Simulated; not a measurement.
**Question.** Each is relaxed and computed with DFT-r²SCAN with PAW potentials. Which is the only metal?
(A) BAs, P6_422 (B on 3c, As on 3d)
(B) SiGe, R-3m (Si on 6c, Ge on 6c)
(C) NbInO4, P2/c (Nb on 2e, In on 2f, O on 4g, O on 4g)
(D) NbSi2, P6_422 (Nb on 3c, Si on 6i)

**Answer.** D, NbSi2, P6_422 (Nb on 3c, Si on 6i). NbSi2: metal; NbInO4: gap 3.77 eV (indirect); SiGe: gap 0.65 eV (indirect); BAs: gap 0.67 eV (indirect). Typed or built starts, not in the databases checked: SiGe, R-3m (Si on 6c, Ge on 6c); BAs, P6_422 (B on 3c, As on 3d). Not the usual ambient phase: BAs, P6_422 (B on 3c, As on 3d). Standing as an ambient phase not checked: NbSi2, P6_422 (Nb on 3c, Si on 6i); NbInO4, P2/c (Nb on 2e, In on 2f, O on 4g, O on 4g). All cells were relaxed under the symmetry of their starts (and spin orders); stability against distortions was not tested throughout. Rows with no word on spin ran without spin polarisation. Scalar-relativistic: spin–orbit coupling is off unless named, which matters more the heavier the elements.

Potentials: the earlier of the program's two PAW sets. The files were generated under PBE; for other functionals the program regenerates the frozen cores, and for LDA and PBEsol the local potential too.
